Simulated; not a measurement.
Nb2OSe2:
```xyz
5
Lattice="4.1336 0.0000 0.0000 0.0000 4.1336 0.0000 0.0000 0.0000 33.0000" Properties=species:S:1:pos:R:3 pbc="T T F"
O      0.0000     0.0000    16.5000
Nb     2.0668     0.0000    16.5000
Nb     0.0000     2.0668    16.5000
Se     2.0668     2.0668    18.2996
Se     2.0668     2.0668    14.7004
```
Free-standing layer in the xy plane with vacuum along z and no interaction between images.

Relaxed with PBE. Special points in fractions of this cell's reciprocal vectors: M (0.500, 0.500, 0.000); Γ (0.000, 0.000, 0.000); X (0.000, 0.500, 0.000).

Task: List the band energies nearest the Fermi level at these points for plane-wave PAW PBE with spin–orbit coupling.

Result: In eV from the Fermi level; about four levels below and three above (degenerate sets whole), none deeper than 8.9 eV; points with the same levels are listed once.

```csv
k,below,above
M,-1.15 -1.15 -1.08 -1.08,1.15 1.15 1.36 1.36
Γ,-1.85 -1.85 -0.74 -0.74,0.22 0.22 0.55 0.55
X,-0.53 -0.53 -0.07 -0.07,0.03 0.03 0.41 0.41
```

Space group P4/mmm (V2Se2O-type). The layer was typed in or built on a layer type; whether it exists free-standing was not checked. The PBE relaxation kept the symmetry of its start. At this level the flat layer is dynamically unstable (imaginary phonons). The workflow began spin-polarised and lost its moments.

Potentials: the later of the program's two PAW sets.
